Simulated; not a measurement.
MgS:
```yaml
crystal:
  lattice:
    - [0.00000, 2.61489, 2.61489]
    - [2.61489, 0.00000, 2.61489]
    - [2.61489, 2.61489, 0.00000]
  atoms:
    - { symbol: Mg, position: [0.50000, 0.50000, 0.50000] }
    - { symbol: S, position: [0.00000, 0.00000, 0.00000] }
```

Tensor components refer to the Cartesian frame of this cell.

Problem. Give the high-frequency dielectric tensor and the Born effective charge tensors of the independent atoms from DFPT, plane-wave PAW PBE.

Solution. 
ε∞:
```
5.41  0.00  0.00
0.00  5.41  0.00
0.00  0.00  5.41
```
Z* of atom 1 (Mg), rows: field, columns: displacement, in e:
```
2.35  0.00  0.00
0.00  2.35  0.00
0.00  0.00  2.35
```
Z* of atom 2 (S), rows: field, columns: displacement, in e:
```
-2.35   0.00   0.00
 0.00  -2.35   0.00
 0.00   0.00  -2.35
```

Static charges for comparison (Bader): Mg1 +1.67, S2 -1.67 e. Born charges measure polarisation by displacement and can exceed these by far.

Space group Fm-3m (rock salt). The PBE relaxation kept the symmetry of its start; phonons on a q-mesh show no instability. The volume moved by -28 % from the start of the relaxation.

Potentials: the later of the program's two PAW sets.
